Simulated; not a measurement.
# RaSe in the PbO-type structure

Computed with an electronic-structure code (plane waves, PAW, 600 eV cutoff): PBE with spin–orbit coupling, two-component spinors, Γ-centred 4×4×4 mesh, 0.05 eV Gaussian smearing; PAW files: the program's generated set soft_2.

```cif
data_structure
_symmetry_space_group_name_H-M 'P4/nmm:1'
_symmetry_Int_Tables_number 129
_cell_length_a 6.1794
_cell_length_b 6.1794
_cell_length_c 5.2816
_cell_angle_alpha 90.000
_cell_angle_beta 90.000
_cell_angle_gamma 90.000
_cell_volume 201.68
loop_
_atom_site_label
_atom_site_type_symbol
_atom_site_symmetry_multiplicity
_atom_site_Wyckoff_symbol
_atom_site_fract_x
_atom_site_fract_y
_atom_site_fract_z
_atom_site_occupancy
Ra1 Ra 2 c 0.50000 0.00000 0.22315 1
Se1 Se 2 a 0.00000 0.00000 0.00000 1
```

This is a trial structure: the heavier alkaline earths' oxides and chalcogenides take the rock-salt structure.

The pressure at this geometry is -1.3 GPa.

Problem. Which orbitals make up the states within about 0.6 eV of each band edge?

Solution. Valence edge: Se 4p 97 %. Conduction edge: Ra 7s 77 %, Se 4s 13 %, Se 4p 9 %. Shares are among the projected shells; the gap is 1.07 eV.

Density of states (tetrahedra, averaged over 0.5 eV; states/eV per cell of 4 atoms; energy in eV from the Fermi level):

| E (eV) | DOS |
| --- | --- |
| -2.60 | 0.1 |
| -2.10 | 5.4 |
| -1.60 | 9.2 |
| -1.10 | 7.6 |
| -0.60 | 1.7 |
| -0.10 | 0.0 |
| 0.40 | 0.0 |
| 0.90 | 0.1 |
| 1.40 | 0.5 |
| 1.90 | 2.4 |
| 2.40 | 4.5 |
| 2.90 | 5.3 |
| 3.40 | 4.6 |
| 3.90 | 6.2 |

Formal charges Ra²⁺, Se²⁻ balance and leave closed shells on every ion, so a band insulator is expected, and the gap is 1.07 eV.

The lowest excitation takes an electron from Se back to Ra, as in polar semiconductors.

Semilocal functionals underestimate band gaps, commonly by a third or more.

Wall times with 4 atoms in the input: PBE single point, 1.7 min; PBE single point with spin-orbit coupling, 2 min. They ran on 2 threads (processor not recorded). The times give a sense of scale, and aren't a controlled comparison. The program was a development build.
